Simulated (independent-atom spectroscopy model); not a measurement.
**X-ray reflectivity of Cr / Cu / GaN / NiO / Al₂O₃**

Model calculation of the specular X-ray reflectivity by Parratt recursion with Névot-Croce roughness and Henke factors; no beam divergence or background; θ is the grazing angle of incidence, not 2θ. Photon energy 17479.3 eV; layers from the top.

```csv
layer,density (g/cm³),thickness (nm),roughness of its top (nm)
Cr,6.32,3.38,0.38
Cu,7.69,1.78,0.11
GaN,5.54,2.46,0.59
NiO,6.14,28.1,0.24
Al₂O₃,3.95,substrate,0.8
```

(θ (°), log₁₀ R): (0.060, -0.01), (0.070, -0.01), (0.080, -0.01), (0.090, -0.02), (0.100, -0.02), (0.110, -0.02), (0.120, -0.03), (0.130, -0.04), (0.140, -0.05), (0.150, -0.07), (0.160, -0.13), (0.170, -0.65), (0.180, -0.68), (0.190, -0.93), (0.200, -1.39), (0.210, -1.08), (0.220, -1.14), (0.230, -1.50), (0.240, -1.63), (0.250, -1.43), (0.260, -1.44), (0.270, -1.67), (0.280, -1.97), (0.290, -1.94), (0.300, -1.83), (0.310, -1.89), (0.320, -2.16), (0.330, -2.52), (0.340, -2.54), (0.350, -2.42), (0.360, -2.49), (0.370, -2.82), (0.380, -3.47), (0.390, -3.57), (0.400, -3.25), (0.410, -3.33), (0.420, -3.89), (0.430, -4.26), (0.440, -3.44), (0.450, -3.19)

The reflectivity stays below one half from 0.17° on. Away from its ends the grid shows 6 minima deeper than 0.02 in log₁₀ R, and log₁₀ R is -3.2 at 0.45°.
